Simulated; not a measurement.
**MnGaO$_{3}$ in the program, relaxation**

input.yaml:

```yaml
crystal:
  lattice:
    - [5.280158, 0.0, 0.0]
    - [2.306975, 4.385417, 0.0]
    - [0.0, 0.0, 15.595017]
  atoms:
    - { symbol: Mn, position: [0.853756, 0.417749, 0.173011] }
    - { symbol: Mn, position: [0.665896, 0.005062, 0.235662] }
    - { symbol: Ga, position: [0.355502, 0.63128, 0.121049] }
    - { symbol: Ga, position: [0.548464, 0.068772, 0.044296] }
    - { symbol: O, position: [0.484806, 0.758573, 0.218041] }
    - { symbol: O, position: [0.564808, 0.239224, 0.116106] }
    - { symbol: O, position: [0.67281, 0.637011, 0.057859] }
    - { symbol: O, position: [0.039034, 0.688968, 0.193284] }
    - { symbol: O, position: [0.208059, 0.528314, 0.016353] }
    - { symbol: O, position: [0.17113, 0.107091, 0.086767] }
  symmetry: { detect: false, time_reversal: true }
kpoints:
  mp_grid: { grid: [4, 4, 1], shift: [0.0, 0.5, 0.0] }
magnetization:
  spin_polarized: true
scf:
  occupations: { method: fermi_dirac }
  lower_state_search: "off"
hamiltonian:
  pseudopotentials: { kind: paw }
  xc: lda
  hubbard: { projectors: atomic, sites: [{ species: Mn, l: d, u_eff: 3.44 }] }
basis:
  ecutwfc: 420
  fft_grid_basis: typed
relax:
  max_steps: 40
  f_tol: 0.03
output:
  forces: true
  stress: true
  eigenvalues: true
  bader: false
  populations: true
  elf: true
  write_potential: true
  volumetric_format: npy
  dos:
    e_range: [-12, 8]
    de: 0.05
    projected: { site_lists: { Ga: [Ga], Mn: [Mn], O: [O] } }
    method: { smearing: { sigma: 0.1, scheme: gaussian } }
  write_density: true
checkpoint:
  read: saved_state
```

Run with:

```bash
dft run input.yaml --threads 2 --pin off --max-ram 4096MiB --backend cpu --events-out ev --progress --plain --runs-dir out
```

Origin of the cell: a slab in vacuum, so it need not be a known compound.

The smearing width isn't typed, so it takes its default of 0.1 eV.

The saved state is a converged single point of the same cell. Its moments changed on the way.

Steps:

```json
{"step": "1", "ΔF (meV/atom)": "0.0", "max force component (eV/Å)": "18.861", "SCF iterations": "18", "step was": "accepted"}
{"step": "2", "ΔF (meV/atom)": "-426.9", "max force component (eV/Å)": "8.556", "SCF iterations": "10", "step was": "accepted"}
{"step": "3", "ΔF (meV/atom)": "-642.2", "max force component (eV/Å)": "4.941", "SCF iterations": "10", "step was": "accepted"}
{"step": "4", "ΔF (meV/atom)": "-742.4", "max force component (eV/Å)": "2.554", "SCF iterations": "11", "step was": "accepted"}
{"step": "5", "ΔF (meV/atom)": "-790.6", "max force component (eV/Å)": "0.427", "SCF iterations": "12", "step was": "accepted"}
{"step": "6", "ΔF (meV/atom)": "-792.8", "max force component (eV/Å)": "0.851", "SCF iterations": "11", "step was": "accepted"}
{"step": "7", "ΔF (meV/atom)": "-799.8", "max force component (eV/Å)": "0.359", "SCF iterations": "9", "step was": "accepted"}
{"step": "8", "ΔF (meV/atom)": "-798.6", "max force component (eV/Å)": "0.467", "SCF iterations": "7", "step was": "rejected"}
{"step": "9", "ΔF (meV/atom)": "-800.9", "max force component (eV/Å)": "0.078", "SCF iterations": "12", "step was": "accepted"}
{"step": "10", "ΔF (meV/atom)": "-801.0", "max force component (eV/Å)": "0.018", "SCF iterations": "10", "step was": "accepted"}
```

Step 1, with forces in eV/Å:

```xyz
10
Lattice="5.280 0.000 0.000 2.307 4.385 0.000 0.000 0.000 15.595" Properties=species:S:1:pos:R:3:forces:R:3 pbc="T T T" step=1
Mn    5.472    1.832    2.698    2.773   -0.124   -2.540
Mn    3.528    0.022    3.675    0.434   -0.181   -0.816
Ga    3.333    2.768    1.888   -2.877    5.734   -1.892
Ga    3.055    0.302    0.691   -9.583  -11.375  -15.475
O     4.310    3.327    3.400    0.888   -1.694    1.137
O     3.534    1.049    1.811    9.676    7.064   18.861
O     5.022    2.794    0.902    0.514    1.902   -0.687
O     1.796    3.021    3.014   -1.298   -0.728    0.649
O     2.317    2.317    0.255    0.514   -0.793   -0.416
O     1.151    0.470    1.353   -1.041    0.195    1.179
```

Step 2, with forces in eV/Å:

```xyz
10
Lattice="5.280 0.000 0.000 2.307 4.385 0.000 0.000 0.000 15.595" Properties=species:S:1:pos:R:3:forces:R:3 pbc="T T T" step=2
Mn    5.581    1.855    2.538    0.904   -0.112   -1.915
Mn    3.555   -0.011    3.688    0.171    0.392   -0.602
Ga    3.306    2.856    1.890   -2.042    3.666   -1.302
Ga    2.919    0.300    0.709   -5.458   -3.148   -5.762
O     4.389    3.193    3.450    0.895   -1.539    0.156
O     3.584    1.086    1.905    5.647    1.345    8.556
O     4.965    2.852    0.823    0.510    1.367   -0.315
O     1.814    2.990    3.092   -0.960   -1.151   -0.124
O     2.355    2.300    0.231    0.609   -0.999   -0.129
O     1.049    0.481    1.361   -0.275    0.181    1.436
```

Step 3, with forces in eV/Å:

```xyz
10
Lattice="5.280 0.000 0.000 2.307 4.385 0.000 0.000 0.000 15.595" Properties=species:S:1:pos:R:3:forces:R:3 pbc="T T T" step=3
Mn    5.532    1.856    2.471    0.879   -0.002   -1.428
Mn    3.610   -0.036    3.602   -0.014    0.209   -0.110
Ga    3.269    2.908    1.897   -1.611    2.464   -1.027
Ga    2.793    0.416    0.781   -3.604   -1.122   -3.648
O     4.444    3.128    3.453    0.379   -0.844   -0.036
O     3.780    1.112    1.935    3.489    0.008    4.941
O     4.933    2.986    0.761    0.392    0.484    0.227
O     1.764    2.848    3.081   -0.298   -0.760   -0.263
O     2.382    2.214    0.253    0.638   -0.400    0.015
O     1.010    0.469    1.452   -0.251   -0.036    1.331
```

Step 4, with forces in eV/Å:

```xyz
10
Lattice="5.280 0.000 0.000 2.307 4.385 0.000 0.000 0.000 15.595" Properties=species:S:1:pos:R:3:forces:R:3 pbc="T T T" step=4
Mn    5.556    1.869    2.339   -1.094    2.553    0.013
Mn    3.606   -0.062    3.597   -0.011   -0.281   -0.194
Ga    3.216    2.967    1.865   -0.645    0.239   -0.464
Ga    2.637    0.522    0.835   -0.045   -0.070   -1.845
O     4.480    3.026    3.424    0.224    0.134   -0.006
O     3.910    1.085    2.003   -0.323   -0.763    1.531
O     4.939    3.093    0.765    0.203   -0.301    0.696
O     1.736    2.713    3.032    0.390    0.306    0.027
O     2.473    2.214    0.208    0.330    0.166    0.510
O     0.966    0.474    1.620    0.970   -1.983   -0.265
```

Step 5, with forces in eV/Å:

```xyz
10
Lattice="5.280 0.000 0.000 2.307 4.385 0.000 0.000 0.000 15.595" Properties=species:S:1:pos:R:3:forces:R:3 pbc="T T T" step=5
Mn    5.507    1.952    2.276   -0.132    0.165   -0.306
Mn    3.560   -0.117    3.594   -0.102    0.213    0.239
Ga    3.163    2.990    1.825   -0.427   -0.022   -0.087
Ga    2.671    0.512    0.714    0.072    0.369    0.103
O     4.428    3.025    3.416    0.298   -0.337   -0.132
O     3.884    1.014    2.086    0.129    0.190    0.011
O     4.957    3.067    0.796    0.281   -0.093    0.378
O     1.712    2.757    3.007   -0.018    0.006   -0.104
O     2.534    2.227    0.208    0.004   -0.213    0.055
O     1.101    0.475    1.768   -0.105   -0.276   -0.157
```

Step 6, with forces in eV/Å:

```xyz
10
Lattice="5.280 0.000 0.000 2.307 4.385 0.000 0.000 0.000 15.595" Properties=species:S:1:pos:R:3:forces:R:3 pbc="T T T" step=6
Mn    5.495    1.935    2.268   -0.286    0.851   -0.316
Mn    3.510   -0.117    3.686   -0.003    0.105   -0.046
Ga    3.104    3.004    1.784    0.044    0.000   -0.150
Ga    2.732    0.532    0.785   -0.184   -0.422   -0.227
O     4.429    2.978    3.395    0.151    0.498    0.218
O     3.843    1.077    2.205   -0.152   -0.575   -0.243
O     5.077    3.079    0.851    0.007   -0.316    0.437
O     1.674    2.769    2.984    0.177   -0.111   -0.164
O     2.639    2.175    0.143    0.103    0.316    0.361
O     1.015    0.469    1.587    0.142   -0.345    0.130
```

Step 7, with forces in eV/Å:

```xyz
10
Lattice="5.280 0.000 0.000 2.307 4.385 0.000 0.000 0.000 15.595" Properties=species:S:1:pos:R:3:forces:R:3 pbc="T T T" step=7
Mn    5.492    1.964    2.242    0.001    0.150    0.138
Mn    3.525   -0.098    3.656    0.029    0.093    0.161
Ga    3.113    2.997    1.792   -0.130   -0.114    0.024
Ga    2.704    0.513    0.747   -0.027    0.086    0.264
O     4.442    3.006    3.393    0.026   -0.045   -0.013
O     3.867    1.042    2.161   -0.061   -0.047   -0.359
O     5.041    3.061    0.858    0.042   -0.017   -0.034
O     1.678    2.768    2.977    0.079   -0.086   -0.132
O     2.601    2.184    0.173    0.003    0.073    0.077
O     1.054    0.463    1.689    0.037   -0.094   -0.124
```

Step 9, with forces in eV/Å:

```xyz
10
Lattice="5.280 0.000 0.000 2.307 4.385 0.000 0.000 0.000 15.595" Properties=species:S:1:pos:R:3:forces:R:3 pbc="T T T" step=9
Mn    5.496    1.968    2.241   -0.054    0.078   -0.001
Mn    3.536   -0.082    3.658    0.029   -0.025    0.033
Ga    3.109    2.990    1.796   -0.003   -0.015   -0.037
Ga    2.689    0.517    0.760    0.006    0.017    0.003
O     4.456    3.003    3.396   -0.007   -0.008   -0.015
O     3.874    1.038    2.136   -0.011   -0.004   -0.021
O     5.045    3.063    0.857    0.017   -0.050    0.022
O     1.683    2.758    2.978    0.016    0.006    0.027
O     2.585    2.192    0.185   -0.008    0.021   -0.004
O     1.043    0.454    1.679    0.014   -0.020   -0.007
```

Step 10, with forces in eV/Å:

```xyz
10
Lattice="5.280 0.000 0.000 2.307 4.385 0.000 0.000 0.000 15.595" Properties=species:S:1:pos:R:3:forces:R:3 pbc="T T T" step=10
Mn    5.495    1.971    2.241   -0.015    0.013    0.017
Mn    3.541   -0.084    3.662    0.017   -0.012   -0.015
Ga    3.107    2.990    1.793    0.002    0.009   -0.012
Ga    2.688    0.519    0.760   -0.003   -0.005    0.014
O     4.456    3.004    3.395    0.009    0.013   -0.002
O     3.874    1.037    2.136   -0.017   -0.012    0.000
O     5.048    3.062    0.858   -0.009    0.007   -0.009
O     1.685    2.756    2.980   -0.001    0.009    0.013
O     2.581    2.194    0.183    0.008   -0.005    0.003
O     1.042    0.454    1.679    0.008   -0.018   -0.009
```

```
Free energy lowered by                                  : 801.0 meV/atom
Final pressure                                          : 1.09 GPa
Relaxation steps listed                                 : 10
Site moments at the end (small spheres, which read low) : Mn1 -2.5, Mn2 +3.8 μB
Total moment                                            : 1.98 μB
```

Caveats: no dipole correction across the slab; stress and pressure are means over slab and vacuum; the SCF threshold is looser than advised for a stress; the exchange-correlation potential is rough where the density is thin; the given cell is far from equilibrium, with atoms too close or a volume far off; the k mesh is coarse if the cell is a metal; the magnetic state was chosen at the start cell and may not be the lowest after relaxing.

It ran for 5.7 min on 2 threads of Arm Neoverse V1, on a shared host, peak memory 0.79 GiB, from a saved density.
